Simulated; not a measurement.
# Data sheet: Ni (DFT)

Ni:
```xyz
1
Lattice="-1.3829 1.3829 1.3829 1.3829 -1.3829 1.3829 1.3829 1.3829 -1.3829" Properties=species:S:1:pos:R:3 pbc="T T T"
Ni     0.0000     0.0000     0.0000
```
Starting moments (μB, in the order of the atoms Ni): 0.7.

Space group Im-3m (No. 229), bcc (W type); conventional cell a = b = c = 2.7658 Å, α = β = γ = 90.00°.

Method: r²SCAN (plane waves, PAW). Geometry: relaxed at this level of theory. Other levels are named where they apply.

### Cell and energy

Volume per atom: 10.58 Å³
Density: 9.21 g/cm³

### Electronic structure

- Electronic character: metallic (no gap)
- Density of states at the Fermi level: 1.1 states/eV per atom (mean over ±0.08 eV)

### Magnetism

- Magnetic order = ferromagnetic
- Net moment = 0.63 μB per atom

### Mechanics

Bulk modulus (Birch–Murnaghan fit): 214 GPa
Pressure derivative B′: 5.0
Elastic constants (relaxed ions, GPa): C11 = 140, C12 = 253, C44 = 172
Mechanical stability: unstable (C has a negative eigenvalue)

The cell is a constructed one: a structure type filled with these elements; the Crystallography Open Database copy checked does not list it. It is not the phase usual at ambient conditions (space group No. 225). Symmetry was held in the r²SCAN relaxation. The final state is ferromagnetic, chosen from 3 collinear starts compared on coarse meshes (ties went to the first, and starts can fall back to one state), not a proven ground state. Other orbital occupations within this spin state were not tried. For itinerant 3d metals, meta-GGAs of the SCAN family and hybrids are commonly reported to give too large moments. As this level gives no gap, shear constants depend on the k-mesh and smearing (Fermi–Dirac, 0.1 eV here).

Potentials: the later of the program's two PAW sets.
